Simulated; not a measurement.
Ti:
```cif
data_Ti3
_chemical_formula_sum 'Ti3'
_space_group_name_H-M_alt 'P 1'
_space_group_IT_number 1
_cell_length_a 4.45100
_cell_length_b 4.45100
_cell_length_c 2.77045
_cell_angle_alpha 90.000
_cell_angle_beta 90.000
_cell_angle_gamma 120.000
loop_
_space_group_symop_operation_xyz
  'x, y, z'
loop_
_atom_site_label
_atom_site_type_symbol
_atom_site_fract_x
_atom_site_fract_y
_atom_site_fract_z
_atom_site_occupancy
Ti1 Ti 0.00000 0.00000 0.00000 1
Ti2 Ti 0.33333 0.66667 0.50000 1
Ti3 Ti 0.66667 0.33333 0.50000 1
```

Relaxed with LDA.

Q: Decompose the optical modes at the zone centre into irreducible representations, and say which are infrared and Raman allowed.

A: Point group 6/mmm: Γ_opt = A2u + B1g + E1u + E2g. Infrared: A2u, E1u. Raman: E2g.

Q: Assign frequencies (DFPT, LDA in a plane-wave PAW code).

A: B1g 132, E1u 175, E2g 187, A2u 223 cm⁻¹.

Subscripts of B labels follow the axes of the standard setting.

Space group P6/mmm. This is a known high-pressure phase of the composition, computed here at zero pressure and temperature. The cell was relaxed with LDA under the symmetry of its start; of distortions, only those at the zone centre were tested. The run is not spin-polarised. As this level gives no gap, phonon frequencies hold no LO–TO term and depend on the k-mesh and smearing (Fermi–Dirac, 0.1 eV here).

Potentials: the earlier of the program's two PAW sets. The files were generated under PBE; for other functionals the program regenerates the frozen cores, and for LDA and PBEsol the local potential too.
